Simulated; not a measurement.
### Question
Monolayer CuC₂S₂ (kagome M3C6X6-type, P6/mmm in the vacuum cell, 15 atoms) is relaxed with plane-wave PAW PBE. What in-plane lattice and thickness result?

### Answer
a = 8.759 Å; 0.00 Å between the outermost nuclei.

Electronic character: metallic. Work function: 5.25 eV.

The layer was typed in or built on a layer type; whether it exists free-standing was not checked. It is flat by the symmetry kept. The PBE relaxation kept the symmetry of its start; its stability against distortions is not shown here. The workflow began spin-polarised and lost its moments.

Potentials: the later of the program's two PAW sets.
